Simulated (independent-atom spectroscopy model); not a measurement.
**Angle-resolved photoemission from 4.4 nm GaP on GaN**

Calculated: angle-resolved photoelectron peak ratio of a uniform film on a substrate, with effective attenuation lengths from TPP-2M inelastic mean free paths (nominal band gaps) corrected for elastic scattering by the single-scattering albedo, Dirac-Hartree-Slater cross sections, magic-angle geometry in the dipole approximation. Angles are from the surface normal. Film GaP (4.09 g/cm³) on GaN (6.15 g/cm³), photon energy 1486.7 eV, peaks P 2s (film) and N 1s (substrate).

Attenuation lengths: 2.38 nm for the film peak in the film, 2.04 nm for the substrate peak in the film and 1.67 nm in the substrate.

The ratio is R = R∞·[1 − exp(−d/(L_f cos θ))]/exp(−d/(L_s cos θ)), with L_f and L_s the first two lengths and R∞ = 0.5209 the ratio of the bulk signals, which holds the third.

| emission angle (°) | film/substrate ratio |
| --- | --- |
| 0 | 3.78 |
| 10 | 3.93 |
| 20 | 4.43 |
| 30 | 5.52 |
| 40 | 7.88 |
| 45 | 10.1 |
| 50 | 14.0 |
| 55 | 21.4 |
